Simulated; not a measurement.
# AcTe (rocksalt structure)

Computed with an electronic-structure code (plane waves, PAW, 600 eV cutoff): PBE, scalar-relativistic, no spin polarisation, Γ-centred 10×10×10 mesh, 0.05 eV Gaussian smearing. The datasets are the program's generated set soft_2.

```xyz
2
Lattice="0.0000 3.3468 3.3468 3.3468 0.0000 3.3468 3.3468 3.3468 0.0000" Properties=species:S:1:pos:R:3 pbc="T T T"
Ac    3.3468    3.3468    3.3468
Te    0.0000    0.0000    0.0000
```

This is a trial structure made by placing the elements on a prototype's sites, so it needn't be the stable form.

The cell is relaxed to zero pressure at this level.

Path: Γ–X–U | K–Γ–L–W–X, with Γ = (0.000, 0.000, 0.000), X = (0.500, 0.000, 0.500), U = (0.625, 0.250, 0.625), K = (0.375, 0.375, 0.750), L = (0.500, 0.500, 0.500), W = (0.500, 0.250, 0.750) in reciprocal vectors of the calculation's cell.

Levels between -4 and 4 eV from the Fermi level at the path's named points:
```tsv
point	below E_F (eV)	above E_F (eV)
Γ	-2.69 -2.69 -2.69 -0.01 -0.01 -0.01	0.24 0.78 0.78 2.43
X	-3.62 -2.95 -2.95 -1.64	1.64 1.90 3.33 3.54 3.54 3.56 3.58 3.85 3.85
U and K	-3.61 -3.52 -0.49	2.16 2.40 2.42 3.15 3.78 3.98
L		1.25 2.27 2.41 2.41 2.86 2.86
W	-3.54 -3.54	0.55 0.55 1.92 2.81 3.56 3.65 3.65
```

By these bands, is it a metal or an insulator, and if it has a gap, where are the band edges on this path?

A metal: bands cross the Fermi level.

The calculation's cell holds 37 valence electrons, an odd number. Without magnetic order each band takes two, so one stays part-filled and the crystal must be a metal. A formal count (Ac³⁺, Te²⁻) leaves 1 electron a formula unit beyond the anions' closed shells. It goes into the bands above the anion p states, which fits the metal found.

Scalar-relativistic only: spin–orbit splittings of the heavy atoms' levels are missing. Spin polarisation wasn't tried.

A run of the PBE single point behind this (2 atoms in its input) took 18 s on 2 threads (processor not recorded). The program was a development build.
